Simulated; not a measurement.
The start is a relaxed Li cell, doubled along one cell vector, shaken by Gaussian noise of σ = 0.08 Å a coordinate. The structure is fully relaxed (lattice and positions, P = 0) with PBE (plane waves to 420 eV, PAW, scalar-relativistic). The first steps use a coarse 12×12×2 k-mesh.

Input geometry:
```
CELL_PARAMETERS angstrom
      3.06261     0.00000     0.00000
     -1.53130     2.65230     0.00000
      0.00000     0.00000    19.90996
ATOMIC_POSITIONS crystal
  Li 0.34980 0.69036 0.37286
  Li 0.29885 0.66616 0.87361
  Li 0.66397 0.33290 0.12383
  Li 0.65781 0.38078 0.62977
  Li 0.01871 0.96487 0.24826
  Li 0.00605 0.01127 0.74753
  Li 0.00247 0.98839 0.99636
  Li 0.99367 0.97048 0.50763
```

Task: Which atoms feel the largest initial force, and how large is it?

Result: 0.15 eV/Å, on Li8 (atoms numbered as listed).

Task: How much energy is released per atom?

Result: Under 0.01 eV/atom.

Task: Does it find its way back to the structure it was made from?

Result: The parent structure is recovered, P6₃/mmc (No. 194).

Task: How do the shortest distances between atoms change?

Result: The closest pairs of elements (up to four, under 3.6 Å), start → end: Li–Li 2.88 → 3.05 Å.

Final values are on a 17×17×5 k-mesh of the relaxed cell. No spin polarisation in the result.

The relaxed structure here is a generated cell of Li: the first start was made by a random draw of sites in a space group, and the end was not matched to a known phase here, so it may be hypothetical. Known forms of Li include space group No. 229.
